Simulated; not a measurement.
SiO2 in space group C222_1 (No. 20; Si on 8c, O on 8c, O on 4b, O on 4a), DFT-LDA with PAW potentials, all energies at zero smearing, with the estimated change up to a 700 eV cutoff added, with one set of potentials and settings (totals compare only within such a set). Cell of 12 atoms (4 Si, 8 O): -6890.793 eV.

| element | reference phase | E (eV/atom) |
|---|---|---|
| Si | Fd-3m, 2 atoms in the cell | -608.6481 |
| O | C2/m, 4 atoms in the cell, spin-polarised | -552.6518 |

Formation energy per atom, worked out: (-6890.793 − 4×(-608.6481) − 8×(-552.6518))/12 = -2.915 eV/atom (-281 kJ per mol of atoms), at 0 K, without zero-point energy or fitted corrections.

The first step of the workflow began from a Materials Project structure, measured or hypothetical; the Crystallography Open Database files this formula in space group No. 20, but the cells were not matched. It is not the phase usual at ambient conditions (space group No. 92, 152, 154). The LDA relaxation kept the symmetry of its start; phonons on a q-mesh show weakly imaginary modes. The references are the lowest solids computed at this level, not always the standard phases (solids in place of the gases).

Potentials: the later of the program's two PAW sets.
